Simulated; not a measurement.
Simulated powder pattern, Co Kα, λ = 1.79026 Å (kinematic, ideal powder, no thermal factors, no anomalous dispersion; the 30 strongest lines at most, above 1 %, up to 2θ = 90°):

```csv
2θ (°),I/Imax (%)
35.82,100
41.60,51
60.30,36
72.16,44
75.92,13
```

The pattern belongs to a structure relaxed with DFT-PBE with PAW potentials.

Task: Which of these materials gives this?
A. GaP, P4/nmm (Ga on 2c, P on 2a)
B. Pb, fcc (Cu type)
C. AlN, rock salt
D. Rh, diamond

Result: B, Pb, fcc (Cu type)

Task: Give the lattice parameters.

Result: a = 5.041 Å.

Space group Fm-3m (fcc (Cu type)). The PBE relaxation kept the symmetry of its start. Scalar-relativistic: spin–orbit coupling is off unless named, which matters more the heavier the elements.

Potentials: the later of the program's two PAW sets.
